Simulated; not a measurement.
## From formation energies to a reaction energy: SnSe3

The calculation used an electronic-structure code, DFT PBE, scalar-relativistic, plane waves, PAW. All cells share a 420 eV cutoff and Γ-centred k meshes spaced at most about 0.3 Å⁻¹ (about 0.25 or finer for metals, 2π included). No spin polarisation.

Energies over the elements count from the elements' standard structures at the same level, with no fitted energy shifts. The references include grey tin.

Temperature and zero-point effects are left out. No dispersion correction is applied, so the spacing and binding between layers, chains or molecules are poorly described (SnSe2 P-3m1). The reference form of Se is held partly by dispersion forces, which this level lacks.

A trial structure of SnSe3 (reached from: Fe3Pt type (P4/mmm); relaxed: space group P4/mmm (No. 123), a = 5.030 Å, c = 3.589 Å) has a formation energy of 0.205 eV/atom. At its composition the lowest mixture among the elements and 3 reference phases computed alike (others may be missing) consists of these:

| phase | source | ΔE_f (eV/atom) |
| --- | --- | --- |
| Se (solid) | element | 0.000 |
| SnSe2 (P-3m1) | COD | -0.342 |

Question: Write the balanced decomposition and find its energy per atom, per formula unit and per mole of formula units.

Answer: Balancing Sn and Se gives SnSe3 → Se + SnSe2. The left side holds 4 atoms, and the products take 1/4 (Se) and 3/4 (SnSe2) of them. The mixture therefore lies at 1/4 × (0.000) + 3/4 × (-0.342) = -0.257 eV/atom. The reaction energy is -0.257 − (0.205) = -0.462 eV/atom. Times 4 atoms that is -1.848 eV per SnSe3, and times 96.485 it is -178 kJ per mole of SnSe3. Decomposition is downhill, so the trial structure is unstable against this mixture.
